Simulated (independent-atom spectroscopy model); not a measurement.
**Y₄OsBr₄: photoelectron survey**

Material: Y₄OsBr₄, density 5.53 g/cm³ (from a DFT-relaxed cell). Peak areas are calculated for a homogeneous solid (computed cross sections, dipole angular factors, TPP-2M paths, tabulated binding energies of the elements, no chemical shifts). The TPP-2M gap parameter is set to 0, which shortens the paths if the solid is an insulator. Listed are full shells bound by more than 14 eV, with kinetic energy above 150 eV and area above 1 % of the strongest (a doublet is listed only if both partners pass the cuts on binding and kinetic energy, and then whole if its stronger partner passes 1 %); Auger lines and the 2s levels of N, O and F are left out, and shallow levels are bands in real solids.

Input settings:

```yaml
task: "xps"
elements: ["Y", "Os", "Br"]
counts: [4, 1, 4]
density: 5.53   # g/cm^3
photon_energy: 1486.7   # eV
source_analyser_angle: 45   # deg
valence_electrons: 48
tpp_gap_parameter: 0.0   # eV
```

Conditions: photon energy 1486.7 eV, 45° between source and analyser.

```tsv
binding energy (eV)	assignment	relative intensity
23.1	Y 4p3/2	14.7
24.4	Y 4p1/2	7.7
27.0	Br 4s	4.3
43.8	Y 4s	7.6
44.5	Os 5p3/2	5.7
50.7	Os 4f7/2	45.7
53.4	Os 4f5/2	35.9
58.0	Os 5p1/2	2.5
69.0	Br 3d5/2	43.6
70.0	Br 3d3/2	29.9
84.0	Os 5s	2.4
155.8	Y 3d5/2	86.3
157.7	Y 3d3/2	59.2
182.0	Br 3p3/2	75.2
189.0	Br 3p1/2	39.0
257.0	Br 3s	31.6
278.5	Os 4d5/2	59.1
293.1	Os 4d3/2	40.8
298.8	Y 3p3/2	100.0
310.6	Y 3p1/2	51.2
392.0	Y 3s	37.4
470.7	Os 4p3/2	26.4
549.1	Os 4p1/2	9.6
658.2	Os 4s	7.3
```

Problem. How do the shares of the listed intensity compare with the atomic fractions?

Solution. Y: 44.2 % of the intensity, 44.4 % of the atoms; Os: 28.6 % of the intensity, 11.1 % of the atoms; Br: 27.2 % of the intensity, 44.4 % of the atoms. Subshell cross sections and mean free paths differ from peak to peak.
